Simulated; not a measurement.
The cell whose phonons are given is a generated cell of ZnAu: the first start was made by placing the elements on the sites of a structure type, and the end was not matched to a known phase here, so it may be hypothetical. Known forms of ZnAu include space group No. 221.

Phonons of a relaxed structure of ZnAu by density-functional perturbation theory (low response-accuracy setting, no LO–TO term) at Γ and zone-boundary points with q components 0 or ½ of the primitive reciprocal vectors. These are PBE (plane waves to 420 eV, PAW, scalar-relativistic) values and carry that method's errors. Γ-centred k-mesh 16×16×16, Fermi–Dirac smearing 0.05 eV. The values are rounded to 5 cm⁻¹; in metals and narrow-gap cells they move by 10 % and more with mesh and smearing.

```xyz
2
Lattice="0.0000 2.6469 2.6469 2.6469 0.0000 2.6469 2.6469 2.6469 0.0000" Properties=species:S:1:pos:R:3 pbc="T T T"
Au     0.0000     0.0000     0.0000
Zn     2.6469     2.6469     2.6469
```

Space group Fm-3m (No. 225), rock salt type.

Q: Is this structure dynamically stable at those wavevectors?

A: It is dynamically unstable: imaginary modes at X (½, ½, 0) (55i cm⁻¹).

Q: Give the phonon wavenumbers.

A: 
| q | wavenumbers (cm⁻¹; i marks imaginary) |
|---|---|
| Γ | 0 (×3), 150 (×3) |
| L (½, 0, 0) | 65 (×2), 85, 140 (×2), 160 |
| X (½, ½, 0) | 55i, 35i (×2), 155 (×2), 170 |

Q: The atoms are displaced along the most unstable mode at X (½, ½, 0) (largest move 0.15 Å) and cell and atoms are relaxed. What results?

A: The pattern moves Au by 0.83, Zn by 1.00 (largest amplitude of each element, relative to the largest of all) and lowers the symmetry to P4/nmm (No. 129) in a cell of 4 atoms. On relaxation it does not go back: it reaches P4/nmm (No. 129), AFLOW prototype AB_tP4_129_c_c (B11, as in TiCu), 0.11 eV/atom below the parent; volume -9.5 %.

ZnAu is taken in the tetragonal space group P4/nmm, origin choice 1 (No. 129), Pearson symbol tP4. Cell: a = 3.497 Å, b = 3.497 Å, c = 5.489 Å, α = 90.00°, β = 90.00°, γ = 90.00°. Au on 2c sees 6 Zn at 2.660–2.829 Å and 4 Au at 3.016 Å and 4 Au at 3.497 Å. Zn on 2c sees 6 Au at 2.660–2.829 Å and 4 Zn at 2.922 Å. (Neighbours: up to the widest gap in distance over summed covalent radii, below 1.35, at either atom.)

No spin polarisation in the result.
